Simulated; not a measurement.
Crystals of one structure type (zinc blende) and one family of elements, relaxed and computed with PBEsol in a plane-wave PAW code.

| crystal | K_Hill (GPa) | G_Hill (GPa) |
|---|---|---|
| AlSb | 53.9 | 29.0 |
| InP | 66.9 | 32.3 |
| AlAs | 72.3 | 39.6 |
| AlP | 86.9 | 45.7 |
| BAs | 140 | 129 |
| GaN | 188 | ? |
| AlN | 200 | 119 |

### Question
Fit a straight line to ln G against ln K and predict the withheld value.

### Answer
Least squares on the 6 shown rows: ln G = 1.27 × ln K + (-1.755), with a scatter of 17 %. For GaN this gives 134. The run itself gave 106, which is below the line by more than the scatter.

All cells were relaxed under the symmetry of their starts (and spin orders); stability against distortions was not tested throughout. Spin–orbit coupling is left out wherever it is not named.

Potentials: the later of the program's two PAW sets.
